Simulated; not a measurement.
TlI (CsCl type, Pm-3m) is relaxed with PBE (plane waves, PAW). What lattice parameters of the conventional cell result?

a = 4.285 Å.

Is it a metal or does it have a gap at this level?

A gap of 1.82 eV, indirect.

The first step of the workflow began from a Materials Project structure, measured or hypothetical; the Crystallography Open Database files this formula in space group No. 221, but the cells were not matched. Whether it is the stable phase at ambient conditions was not checked. Symmetry was held in the PBE relaxation; whether a distortion lowers the energy is not shown. Spin–orbit coupling is left out wherever it is not named.

Potentials: the later of the program's two PAW sets.
